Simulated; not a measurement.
Problem. MoN (rock salt, Fm-3m) is relaxed with PBEsol (plane waves, PAW). What lattice parameters of the conventional cell result?

Solution. a = 4.292 Å.

Problem. Is it a metal or does it have a gap at this level?

Solution. No gap at this level.

The start of the workflow was typed in or built on a structure type; the Crystallography Open Database copy checked does not list it. COD files the formula under space group No. 186. Its standing as an ambient phase is unchecked. Symmetry was held in the PBEsol relaxation. At this level the phase is mechanically unstable. The workflow began spin-polarised and lost its moments. Spin–orbit coupling is left out wherever it is not named.

Potentials: the earlier of the program's two PAW sets. The files were generated under PBE; for other functionals the program regenerates the frozen cores, and for LDA and PBEsol the local potential too.
